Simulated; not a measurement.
Unnamed-code input:

Unnamed-code input:
```yaml
crystal:
  lattice:
    - [2.649990649, 0.0, 0.0]
    - [-1.3249953245, 2.2949592218, 0.0]
    - [0.0, 0.0, 4.6696150467]
  atoms:
    - { symbol: Zn, position: [0.3333333333, 0.6666666667, 0.75] }
    - { symbol: Zn, position: [0.6666666667, 0.3333333333, 0.25] }
kpoints:
  mp_grid: { grid: [18, 18, 9] }
hamiltonian:
  xc: r2scan
  pseudopotentials: { paw: { folder: ./paw }, kind: paw }
scf:
  occupations: { method: gaussian, width: 0.1 }
relax:
  f_tol: 0.01
  max_steps: 60
  cell: { stress_tol: 0.015 }
output: { eigenvalues: true }
```

Output (shortened):

```
Relaxation: its limit of steps is 60 (relax.max_steps)
Pseudopotentials: kind: paw
Pseudopotential: Zn, paw, valence charge 12
Functional definition: r2SCAN
Crystal: 2 atoms, lattice volume = 28.399 Å³
Basis set: ecut = 500 eV, 713 PW (Γ), exchange–correlation on 80×80×144 points (64 copies of the dense FFT grid, shifted against one another)
Bands: 16, of which v1, the nominal top of the filled ones, is band 12 counted from 1 (11 counted from 0)
Symmetry: 24 space group operations
Space group: P63/mmc (ITA 194), of the structure as read, at distance tolerance 3.1e-5 Å
k-points: 185 of 2916
PAW frozen core: Zn, regenerated for the run's functional
Initial density: superposition of atomic densities (chi_scale 0.1, normalization cell)
Initial wavefunctions: pseudopotential atomic-orbital guess
Eigensolver: davidson
Functional: x = r2scan, c = r2scan; τ floored in thin density (d = 2e-4 eV/Å³)
all-band conjugate gradients solve this SCF's bands
SCF 1 converged in 7 iterations: F = -6651.348448 eV  dr2 = 4.67e-9
relax step   1: F+E_penalty+E_count = -6651.34844843 eV  Δ(F+E_penalty+E_count) = +0.000e0 eV  max|allowed force component| = 2.776e-16 eV/Å  Δτ_max = 0.0000 Å  P = -0.004 GPa  Ω = 28.399 Å³  (7 SCF iters, dr2 threshold 1.00e-7 eV, accepted)
density extrapolation: transplant  |δρ|_rms = 2.925e-2 e/Å³  SAD shift = 8.992e-3 e/Å³
Crystal: 2 atoms, lattice volume = 28.435 Å³
Initial density: handed on by an earlier stage of this run
Initial wavefunctions: those handed on with the density
SCF 2 converged in 5 iterations: F = -6651.349270 eV  dr2 = 1.77e-9
relax step   2: F+E_penalty+E_count = -6651.34926988 eV  Δ(F+E_penalty+E_count) = -8.214e-4 eV  max|allowed force component| = 1.295e-16 eV/Å  Δτ_max = 0.0000 Å  P = +0.002 GPa  Ω = 28.435 Å³  energy of the carried Pulay correction = -1.975e-5 eV  (5 SCF …
density extrapolation: transplant  |δρ|_rms = 2.922e-2 e/Å³  SAD shift = 5.886e-2 e/Å³
Crystal: 2 atoms, lattice volume = 28.637 Å³
Basis set: ecut = 500 eV, 725 PW (Γ), exchange–correlation on 80×80×144 points (64 copies of the dense FFT grid, shifted against one another)
SCF 3 converged in 5 iterations: F = -6651.355019 eV  dr2 = 5.93e-8
relax step   3: F+E_penalty+E_count = -6651.35501893 eV  Δ(F+E_penalty+E_count) = -5.749e-3 eV  max|allowed force component| = 1.480e-16 eV/Å  Δτ_max = 0.0000 Å  P = +0.101 GPa  Ω = 28.637 Å³  energy of the carried Pulay correction = -1.334e-4 eV  (5 SCF …
density extrapolation: transplant  |δρ|_rms = 2.913e-2 e/Å³  SAD shift = 1.061e-1 e/Å³
Crystal: 2 atoms, lattice volume = 28.949 Å³
Basis set: ecut = 500 eV, 727 PW (Γ), exchange–correlation on 80×80×144 points (64 copies of the dense FFT grid, shifted against one another)
SCF 4 converged in 6 iterations: F = -6651.360170 eV  dr2 = 1.72e-8
relax step   4: F+E_penalty+E_count = -6651.36017047 eV  Δ(F+E_penalty+E_count) = -5.152e-3 eV  max|allowed force component| = 3.932e-16 eV/Å  Δτ_max = 0.0000 Å  P = +1.047 GPa  Ω = 28.949 Å³  energy of the carried Pulay correction = -3.135e-4 eV  (6 SCF …
density extrapolation: transplant  |δρ|_rms = 2.922e-2 e/Å³  SAD shift = 5.782e-2 e/Å³
Crystal: 2 atoms, lattice volume = 29.183 Å³
Basis set: ecut = 500 eV, 739 PW (Γ), exchange–correlation on 80×80×144 points (64 copies of the dense FFT grid, shifted against one another)
SCF 5 converged in 5 iterations: F = -6651.361952 eV  dr2 = 1.29e-7
relax step   5: F+E_penalty+E_count = -6651.36195200 eV  Δ(F+E_penalty+E_count) = -1.782e-3 eV  max|allowed force component| = 5.551e-17 eV/Å  Δτ_max = 0.0000 Å  P = -0.849 GPa  Ω = 29.183 Å³  energy of the carried Pulay correction = -4.072e-4 eV  (5 SCF …
density extrapolation: transplant  |δρ|_rms = 2.881e-2 e/Å³  SAD shift = 2.609e-2 e/Å³
Crystal: 2 atoms, lattice volume = 29.089 Å³
SCF 6 converged in 5 iterations: F = -6651.364420 eV  dr2 = 2.40e-8
relax step   6: F+E_penalty+E_count = -6651.36442047 eV  Δ(F+E_penalty+E_count) = -2.468e-3 eV  max|allowed force component| = 1.249e-16 eV/Å  Δτ_max = 0.0000 Å  P = -0.089 GPa  Ω = 29.089 Å³  energy of the carried Pulay correction = -3.707e-4 eV  (5 SCF …
density extrapolation: transplant  |δρ|_rms = 2.898e-2 e/Å³  SAD shift = 7.081e-3 e/Å³
Crystal: 2 atoms, lattice volume = 28.998 Å³
SCF 7 converged in 4 iterations: F = -6651.364480 eV  dr2 = 7.07e-8
relax step   7: F+E_penalty+E_count = -6651.36447964 eV  Δ(F+E_penalty+E_count) = -5.917e-5 eV  max|allowed force component| = 2.220e-16 eV/Å  Δτ_max = 0.0000 Å  P = +0.122 GPa  Ω = 28.998 Å³  energy of the carried Pulay correction = -3.262e-4 eV  (4 SCF …
density extrapolation: transplant  |δρ|_rms = 2.901e-2 e/Å³  SAD shift = 4.173e-3 e/Å³
Crystal: 2 atoms, lattice volume = 29.053 Å³
SCF 8 converged in 3 iterations: F = -6651.364470 eV  dr2 = 3.70e-8
relax step   8: F+E_penalty+E_count = -6651.36446986 eV  Δ(F+E_penalty+E_count) = +9.784e-6 eV  max|allowed force component| = 4.626e-17 eV/Å  Δτ_max = 0.0000 Å  P = -0.008 GPa  Ω = 29.053 Å³  energy of the carried Pulay correction = -3.528e-4 eV  (3 SCF …
density extrapolation: transplant  |δρ|_rms = 2.901e-2 e/Å³  SAD shift = 1.192e-3 e/Å³
Crystal: 2 atoms, lattice volume = 29.045 Å³
SCF 9 converged in 3 iterations: F = -6651.364478 eV  dr2 = 9.21e-9
relax step   9: F+E_penalty+E_count = -6651.36447761 eV  Δ(F+E_penalty+E_count) = -7.756e-6 eV  max|allowed force component| = 7.401e-17 eV/Å  Δτ_max = 0.0000 Å  P = -0.004 GPa  Ω = 29.045 Å³  energy of the carried Pulay correction = -3.488e-4 eV  (3 SCF …
Crystal: 2 atoms, lattice volume = 29.045 Å³
Basis set: ecut = 500 eV, 727 PW (Γ), exchange–correlation on 80×80×160 points (64 copies of the dense FFT grid, shifted against one another)
Initial wavefunctions: pseudopotential atomic-orbital guess (no wavefunctions were taken with the density)
SCF 10 converged in 7 iterations: F = -6651.365247 eV  dr2 = 1.42e-13
relax step  10: F+E_penalty+E_count = -6651.36524747 eV  Δ(F+E_penalty+E_count) = -7.699e-4 eV  max|allowed force component| = 8.327e-17 eV/Å  Δτ_max = 0.0000 Å  P = +0.031 GPa  Ω = 29.045 Å³  stress off target by 8.19e-2 GPa  SCF on the basis re-selected at …
density extrapolation: transplant  |δρ|_rms = 2.905e-2 e/Å³  SAD shift = 1.333e-3 e/Å³
Crystal: 2 atoms, lattice volume = 29.060 Å³
SCF 11 converged in 3 iterations: F = -6651.365243 eV  dr2 = 7.48e-9
relax step  11: F+E_penalty+E_count = -6651.36524308 eV  Δ(F+E_penalty+E_count) = +4.391e-6 eV  max|allowed force component| = 7.864e-17 eV/Å  Δτ_max = 0.0000 Å  P = +0.001 GPa  Ω = 29.060 Å³  energy of the carried Pulay correction = -8.671e-6 eV  (3 SCF …
Crystal: 2 atoms, lattice volume = 29.060 Å³
SCF 12 converged in 6 iterations: F = -6651.365252 eV  dr2 = 1.13e-13
relax step  12: F+E_penalty+E_count = -6651.36525176 eV  Δ(F+E_penalty+E_count) = -8.681e-6 eV  max|allowed force component| = 7.170e-17 eV/Å  Δτ_max = 0.0000 Å  P = +0.001 GPa  Ω = 29.060 Å³  stress off target by 4.26e-3 GPa  SCF on the basis re-selected at …
SCF converged after 6 iterations
Free energy (F): -6651.365252 eV
Harris-Foulkes:  -6651.365252 eV  (|F-HF|=1.82e-12)
Internal energy: -6651.364696 eV  (E = F + TS)
E sigma→0 (E₀):  -6651.364974 eV
Entropy (-TS):   -0.000556 eV (-0.278 meV/atom)
Fermi energy:    11.544749 eV
--- Per-component energies (eV) ---
  E_band       = 99.148541
  E_kinetic    = 293.439031
  E_local      = -3478.961066  (includes V_loc(G=0)·N_el)
  E_nonlocal   = 1644.205023
  E_hartree    = 1301.466652
  E_xc         = -140.295396
  E_vxc        = -104.218703  (∫ρ·V_xc dr)
  E_paw        = -3827.067755  (= ΣΔE_a)
  E_vpaw       = -863.963243  (= ΣTr[D̂ρ^β])
  E_aug_tail   = 0.000154  (compensation charges beyond the density's cutoff)
  E_vtau       = 5.714023  (kinetic-family band-sum trace: ∫τ·v_τ [+ j·A + Jᵃ·Aᵃ] dr)
  E_ewald      = -2443.786105
  E_core_change = -0.365234  (= ΣΔE_core)
  E_smearing   = -0.000556  (= −TS)
  E_closure    = 0.000000  (closes the sum)
  Σ components = -6651.365252   (vs F -6651.365252, Δ=0.00e0)
--- Forces (eV/Å), atoms counted from 1 ---
  atom   1  Zn     0.00000000     0.00000000     0.00000000
  atom   2  Zn     0.00000000     0.00000000     0.00000000
  max |Σ_I F_I| component: 3.70e-17 eV/Å
--- Stress (GPa, compression-positive) ---
        0.000080       0.000000       0.000000
        0.000000       0.000080       0.000000
        0.000000       0.000000       0.004258
  P = ⅓ Tr σ = 0.0015 GPa (0.015 kbar)
  The stress holds the Pulay correction. Without it, at fixed plane waves, as pw.x and ABINIT print it: P = -0.0825 GPa
  The stress includes an estimate of the error left by incomplete SCF convergence (largest component 0.0000 GPa).
--- Band table (eV; the first three rows and the last of 185) ---
  k-point 0: bands = ["0.2721", "2.2926", "3.1411", "3.4420", "3.4420", "3.4898", "3.4898", "3.9011", "3.9011", "4.0946", "4.0946", "7.3653", "8.0738", "25.0820", "28.9379", "31.2450"]
  k-point 1: bands = ["0.3486", "2.2780", "3.1442", "3.4416", "3.4416", "3.4869", "3.4869", "3.9088", "3.9088", "4.0902", "4.0902", "6.3048", "9.3080", "23.7449", "30.3374", "31.3242"]
  k-point 2: bands = ["0.5734", "2.2224", "3.1587", "3.4413", "3.4413", "3.4790", "3.4790", "3.9301", "3.9301", "4.0773", "4.0773", "5.1525", "10.9924", "21.4912", "31.5574", "31.5574"]
  k-point 184: bands = ["3.1699", "3.1699", "3.2318", "3.2781", "3.4363", "3.4363", "3.6287", "3.6662", "4.0649", "4.0649", "12.6025", "12.6025", "13.1726", "13.8798", "14.5023", "14.5023"]
  band table: 16 of 16 bands, residual norms ≤ 1.0e-3 eV
--- Relaxed structure (10 steps of the walk, 10 accepted, 2 SCFs on fresh bases) ---
  F+E_penalty+E_count = -6651.36525176 eV   max|allowed force component| = 7.170e-17 eV/Å   (the final SCF, on the basis selected at the relaxed cell)
to start a new deck from the relaxed geometry:
  cell:  # Å, volume = 29.0599 Å³
    - [2.596321195749216, 0.0, 0.0]
    - [-1.298160597874608, 2.2484801119028113, 1.9435889830415927e-18]
    - [0.0, 3.9546726031336985e-18, 4.977910482282491]
  atoms:
    - { symbol: Zn, position: [0.3333333333333333, 0.6666666666666666, 0.7499999999999999] }
    - { symbol: Zn, position: [0.6666666666666666, 0.3333333333333333, 0.24999999999999997] }
```

Cost: very roughly 120 core-seconds on shared cores.

Space group P6_3/mmc (hcp (Mg type)). The cell was relaxed with r²SCAN under the symmetry of its start.

Potentials: the earlier of the program's two PAW sets. The files were generated under PBE; for other functionals the program regenerates the frozen cores, and for LDA and PBEsol the local potential too.

The unnamed code is a plane-wave DFT program.
